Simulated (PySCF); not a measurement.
## Data sheet of CHF (SMILES [CH]F)

| quantity | value | level | conditions |
|---|---|---|---|
| dipole moment | 1.58 D | HF/def2-TZVPD, PySCF | [1] |
| dipole moment | 1.56 D | HF/def2-TZVPD, PySCF | [2] |
| dipole moment | 1.49 D | PBE/def2-TZVPD, PySCF | [1] |
| dipole moment | 1.47 D | PBE0/def2-TZVPD, PySCF | [2] |
| dipole moment | 1.50 D | r2SCAN/def2-TZVPD, PySCF | [1] |
| highest occupied level | -11.25 eV | HF/def2-TZVPD, PySCF | [2] |
| highest occupied level | -11.18 eV | HF/def2-TZVPD, PySCF | [1] |
| highest occupied level | -5.79 eV | PBE/def2-TZVPD, PySCF | [1] |
| highest occupied level | -7.39 eV | PBE0/def2-TZVPD, PySCF | [2] |
| highest occupied level | -6.09 eV | r2SCAN/def2-TZVPD, PySCF | [1] |
| mean static polarisability | 14.8 bohr³ | HF/def2-TZVPD, PySCF | [1] |
| mean static polarisability | 14.9 bohr³ | HF/def2-TZVPD, PySCF | [2] |
| mean static polarisability | 17.3 bohr³ | PBE/def2-TZVPD, PySCF | [1] |
| mean static polarisability | 16.5 bohr³ | PBE0/def2-TZVPD, PySCF | [2] |
| mean static polarisability | 16.6 bohr³ | r2SCAN/def2-TZVPD, PySCF | [1] |
| orbital gap | 12.78 eV | HF/def2-TZVPD, PySCF | [2] |
| orbital gap | 12.76 eV | HF/def2-TZVPD, PySCF | [1] |
| orbital gap | 1.59 eV | PBE/def2-TZVPD, PySCF | [1] |
| orbital gap | 4.47 eV | PBE0/def2-TZVPD, PySCF | [2] |
| orbital gap | 2.25 eV | r2SCAN/def2-TZVPD, PySCF | [1] |

[1] gas phase, geometry B3LYP-D3(BJ)/def2-TZVPD. [2] gas phase, geometry PBE-D3(BJ)/def2-TZVPD.

Read each number with its level of theory.
